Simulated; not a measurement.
Given:

Sb₂Te₃:
Space group R-3m, hexagonal axes (No. 166); a = b = 4.3373 Å, c = 31.4007 Å, α = β = 90.00°, γ = 120.00°

```
atom  site  symmetry       x       y       z
----  ----  --------  ------  ------  ------
Sb      6c        3m  0.0000  0.0000  0.3967
Te      6c        3m  0.0000  0.0000  0.2157
Te      3a       -3m  0.0000  0.0000  0.0000
```
(The calculation used a cell of 5 atoms; values per cell refer to that cell.)

This is the PBE-relaxed structure.

Q: All from DFT-PBE with PAW potentials, unless another level is named. Estimate the formation energy from the elements (no fitted shifts).

A: -129 meV/atom.

Q: Predict the band gap.

A: 0.19 eV (direct).

Q: What about the valence-band maximum?

A: at Γ.

The cell was relaxed with PBE under the symmetry of its start. A crystal of weakly bound layers computed without a dispersion correction: the cell and the soft elastic constants depend strongly on that. The references are the lowest solids computed at this level, not always the standard phases. Scalar-relativistic: spin–orbit coupling is off unless named, which matters more the heavier the elements.

Potentials: the later of the program's two PAW sets.
